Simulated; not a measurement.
The relaxed structure here is a generated cell of Mo: the first start was made by a random draw of sites in a space group, and the end was not matched to a known phase here, so it may be hypothetical. Known forms of Mo include space group No. 229.

A relaxed structure of Mo. Level of theory: r2SCAN (plane waves to 500 eV, PAW, scalar-relativistic).

```
CELL_PARAMETERS angstrom
      2.95721     0.00000     0.00000
     -1.47861     2.56102     0.00000
      0.00000     0.00000     4.18835
ATOMIC_POSITIONS crystal
  Mo 0.33333 0.66667 0.25000
  Mo 0.66667 0.33333 0.75000
```

Task: Determine the symmetry and give the standard cell with its independent sites.

Result: Space group P6₃/mmc (No. 194); a = b = 2.9572 Å, c = 4.1884 Å, α = β = 90.00°, γ = 120.00°

```csv
atom,site,symmetry,x,y,z
Mo,2c,-6m2,0.3333,0.6667,0.2500
```

This is the hcp (Mg type).

Task: Give the shortest distances between elements (the closest pairs, up to four, under 3.6 Å).

Result: Mo–Mo 2.70 Å.

The volume per atom comes out as 15.86 Å³ and the band gap is no gap (metallic). The density of states at the Fermi level comes out as about 0.96 states/eV/atom (0.05 eV Fermi–Dirac broadening, 18×18×11 k-mesh).

No spin polarisation in the result.

The run could not lose the symmetry of its start: the end is stationary, and may be a saddle point rather than a minimum.
